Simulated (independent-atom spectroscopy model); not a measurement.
Photoelectron survey of Cs₃Bi₂Br₉

Material: Cs₃Bi₂Br₉, density 4.697 g/cm³ (from a cell in the Crystallography Open Database). Simulated survey. Each area is atoms × Dirac-Hartree-Slater cross section × dipole angular factor (unpolarised light) × TPP-2M mean free path, with flat transmission and tabulated elemental binding energies, so there are no chemical shifts. The TPP-2M gap parameter is set to 0, which shortens the paths if the solid is an insulator. Listed are full shells bound by more than 14 eV, with kinetic energy above 150 eV and area above 1 % of the strongest (a doublet is listed only if both partners pass the cuts on binding and kinetic energy, and then whole if its stronger partner passes 1 %); Auger lines and the 2s levels of N, O and F are left out, and shallow levels are bands in real solids.

Conditions: photon energy 1486.7 eV, 54.7° between source and analyser.

```
binding energy (eV)  assignment  relative intensity
               22.7       Cs 5s                 1.3
               23.8    Bi 5d5/2                 8.2
               26.9    Bi 5d3/2                 5.8
               27.0       Br 4s                 3.9
               69.0    Br 3d5/2                34.3
               70.0    Br 3d3/2                23.6
               77.5    Cs 4d5/2                21.1
               79.8    Cs 4d3/2                14.7
               92.6    Bi 5p3/2                 6.4
              119.0    Bi 5p1/2                 2.4
              157.0    Bi 4f7/2                59.8
              159.3       Bi 5s                 2.4
              161.3    Cs 4p3/2                16.6
              162.3    Bi 4f5/2                46.8
              172.4    Cs 4p1/2                 8.2
              182.0    Br 3p3/2                63.9
              189.0    Br 3p1/2                33.0
              232.3       Cs 4s                 6.7
              257.0       Br 3s                28.5
              440.1    Bi 4d5/2                48.7
              464.0    Bi 4d3/2                32.5
              678.8    Bi 4p3/2                19.6
              726.6    Cs 3d5/2               100.0
              740.5    Cs 3d3/2                68.2
              805.2    Bi 4p1/2                 5.5
              939.0       Bi 4s                 4.5
             1003.0    Cs 3p3/2                35.8
             1071.0    Cs 3p1/2                15.0
             1211.0       Cs 3s                 8.0
```
